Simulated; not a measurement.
Input file for the program:

Input:
```yaml
crystal:
  lattice:
    - [3.1565924375, 0.0, 0.0]
    - [0.0, 3.1565924375, 0.0]
    - [0.0, 0.0, 3.1565924375]
  atoms:
    - { symbol: Pd, position: [0.5, 0.5, 0.5] }
    - { symbol: Mg, position: [0.0, 0.0, 0.0] }
kpoints:
  mp_grid: { grid: [13, 13, 13] }
  band_path:
    path:
      - [[0.0, 0.0, 0.0], [0.0, 0.5, 0.0], [0.5, 0.5, 0.0], [0.0, 0.0, 0.0], [0.5, 0.5, 0.5], [0.0, 0.5, 0.0]]  # Γ-X-M-Γ-R-X
      - [[0.5, 0.5, 0.5], [0.5, 0.5, 0.0]]  # R-M
    npoints: 18
hamiltonian:
  xc: r2scan
  pseudopotentials: { kind: paw }
scf:
  n_extra_bands: 8
  convergence: { dr2_threshold: 0.0000000001 }
  occupations: { method: gaussian, width: 0.1 }
checkpoint: { write: metal.run }
output:
  forces: true
  stress: true
  eigenvalues: true
  cutoff_correction: 700 eV
  dos:
    e_range: [-15.0, 12.0]
    de: 0.05
    nscf_kmesh: { grid: [20, 20, 20] }
    projected: { site_lists: { cell: [Mg, Pd] } }
```

Output (shortened):

```
Pseudopotential: Pd, paw, valence charge 18
Pseudopotential: Mg, paw, valence charge 10
Functional definition: r2SCAN
Crystal: 2 atoms, lattice volume = 31.453 Å³
Basis set: ecut = 500 eV, 799 PW (Γ), exchange–correlation on 96×96×96 points (64 copies of the dense FFT grid, shifted against one another)
Bands: 22, of which v1, the nominal top of the filled ones, is band 14 counted from 1 (13 counted from 0)
Symmetry: 48 space group operations
Space group: Pm-3m (ITA 221), of the structure as read, at distance tolerance 3.2e-5 Å
k-points: 84 of 2197
SCF iter   1: F=—  HF=-8913.563973 eV  |F-HF|=—  |Δ(HF+E_count)|=         —  Δρ=1.24e-2  dr2=3.62e-2  dr2_τ=9.68e-3  ethr=1.77e-3  ⟨swp⟩=5.0  Hψ=8261  notcnv=0  defer=61
preconditioner: auto → none
SCF iter   2: F=—  HF=-8913.589680 eV  |F-HF|=—  |Δ(HF+E_count)|=   2.57e-2  Δρ=5.95e-3  dr2=6.28e-3  dr2_τ=5.68e-4  ethr=1.29e-4  ⟨swp⟩=3.0  Hψ=4044  notcnv=0  defer=217
SCF iter   3: F=—  HF=-8913.588789 eV  |F-HF|=—  |Δ(HF+E_count)|=   8.92e-4  Δρ=1.91e-3  dr2=1.51e-3  dr2_τ=1.04e-4  ethr=2.24e-5  ⟨swp⟩=2.1  Hψ=2807  notcnv=0  defer=217
SCF iter   4: F=—  HF=-8913.588666 eV  |F-HF|=—  |Δ(HF+E_count)|=   1.22e-4  Δρ=1.18e-3  dr2=5.32e-4  dr2_τ=3.91e-5  ethr=5.40e-6  ⟨swp⟩=2.0  Hψ=2073  notcnv=0  defer=217
SCF iter   5: F=—  HF=-8913.588587 eV  |F-HF|=—  |Δ(HF+E_count)|=   7.93e-5  Δρ=4.43e-4  dr2=7.10e-5  dr2_τ=8.91e-7  ethr=1.90e-6  ⟨swp⟩=1.0  Hψ=1631  notcnv=0  defer=217
SCF iter   6: F=—  HF=-8913.588578 eV  |F-HF|=—  |Δ(HF+E_count)|=   9.01e-6  Δρ=7.55e-5  dr2=1.96e-6  dr2_τ=2.34e-8  ethr=2.54e-7  ⟨swp⟩=1.8  Hψ=1850  notcnv=0  defer=217
SCF iter   7: F=—  HF=-8913.588586 eV  |F-HF|=—  |Δ(HF+E_count)|=   8.53e-6  Δρ=5.81e-6  dr2=7.95e-9  dr2_τ=9.84e-10  ethr=6.99e-9  ⟨swp⟩=2.2  Hψ=2152  notcnv=0  defer=217
SCF iter   8: F=—  HF=-8913.588586 eV  |F-HF|=—  |Δ(HF+E_count)|=   8.33e-9  Δρ=9.26e-7  dr2=2.09e-10  dr2_τ=1.55e-11  ethr=2.84e-11  ⟨swp⟩=2.0  Hψ=2818  notcnv=0  defer=217
SCF iter   9: F=-8913.588586 eV  HF=-8913.588586 eV  |F-HF|=0.00e0  |Δ(HF+E_count)|=  1.46e-11  Δρ=1.18e-7  dr2=3.56e-12  dr2_τ=5.23e-14  ethr=1.00e-12  ⟨swp⟩=8.4  Hψ=6891  notcnv=0
SCF 1 converged in 9 iterations: F = -8913.588586 eV  dr2 = 3.56e-12
NSCF: frozen V_eff on 110 k-points
NSCF: frozen V_eff on 286 k-points
SCF converged after 9 iterations
Free energy (F): -8913.588586 eV
Harris-Foulkes:  -8913.588586 eV  (|F-HF|=0.00e0)
Internal energy: -8913.583377 eV  (E = F + TS)
E sigma→0 (E₀):  -8913.585982 eV
Entropy (-TS):   -0.005210 eV (-2.605 meV/atom)
Estimated correction to a cutoff of 700 eV: -0.006214 eV
Fermi energy:    13.694045 eV
--- Per-component energies (eV) ---
  E_band       = -556.849135
  E_kinetic    = 593.280770
  E_local      = -3501.867219  (includes V_loc(G=0)·N_el)
  E_nonlocal   = 312.483123
  E_hartree    = 1342.097601
  E_xc         = -188.506925
  E_vxc        = -274.723624  (∫ρ·V_xc dr)
  E_paw        = -4068.171865  (= ΣΔE_a)
  E_vpaw       = -390.845723  (= ΣTr[D̂ρ^β])
  E_aug_tail   = 0.000104  (compensation charges beyond the density's cutoff)
  E_vtau       = 20.628168  (kinetic-family band-sum trace: ∫τ·v_τ [+ j·A + Jᵃ·Aᵃ] dr)
  E_ewald      = -3402.420671
  E_core_change = -0.478295  (= ΣΔE_core)
  E_smearing   = -0.005210  (= −TS)
  E_closure    = 0.000000  (closes the sum)
  Σ components = -8913.588586   (vs F -8913.588586, Δ=0.00e0)
  [band-id]    e_kinetic+e_local+e_nonlocal+2·e_hartree+e_vxc+e_vpaw+e_augmentation_tail+e_vtau = -556.849198   (vs E_band -556.849135, Δ=-6.33e-5)
--- Forces (eV/Å), atoms counted from 1 ---
  atom   1  Pd     0.00000000     0.00000000     0.00000000
  atom   2  Mg     0.00000000     0.00000000     0.00000000
  max |Σ_I F_I| component: 0.0 eV/Å
--- Stress (GPa, compression-positive) ---
        0.013807       0.000000       0.000000
        0.000000       0.013807       0.000000
        0.000000       0.000000       0.013807
  P = ⅓ Tr σ = 0.0138 GPa (0.138 kbar)
--- Band table (eV; the first three rows and the last of 84) ---
  k-point 0: bands = ["-73.2285", "-64.3851", "-38.1140", "-38.1140", "-38.1140", "-29.4822", "-29.4822", "-29.4822", "5.6373", "9.3757", "9.3757", "11.4290", "11.4290", "11.4290", "21.1944", "21.1944", "21.1944", "23.8686", "23.8686", "29.2784", "33.9141", "33.9141"]
  k-point 1: bands = ["-73.2283", "-64.3850", "-38.1170", "-38.1137", "-38.1137", "-29.4835", "-29.4821", "-29.4821", "5.7415", "9.3969", "9.4190", "11.3773", "11.3773", "11.4348", "20.2555", "21.3358", "21.3358", "23.7930", "24.6410", "29.6345", "33.4122", "33.4122"]
  k-point 2: bands = ["-73.2279", "-64.3848", "-38.1254", "-38.1129", "-38.1129", "-29.4872", "-29.4820", "-29.4820", "6.0475", "9.4565", "9.5408", "11.2383", "11.2383", "11.4506", "18.6274", "21.7401", "21.7401", "23.5809", "25.7294", "30.7395", "32.3062", "32.3062"]
  k-point 83: bands = ["-73.2198", "-64.3816", "-38.1560", "-38.1560", "-38.1560", "-29.5007", "-29.5007", "-29.5006", "9.1502", "9.1875", "9.1875", "12.1807", "12.1807", "16.6312", "17.2676", "17.2676", "20.6295", "21.2488", "21.2488", "21.7494", "22.5590", "40.8373"]
```

Cost: roughly 28 core-seconds on shared cores.

The workflow started from an entry of the Crystallography Open Database (COD). Whether it is the stable phase at ambient conditions was not checked. The cell was relaxed with r²SCAN under the symmetry of its start; its stability against distortions is not shown here. No spin polarisation was allowed. Spin–orbit coupling is left out wherever it is not named.

Potentials: the later of the program's two PAW sets.

The program is a plane-wave DFT code.
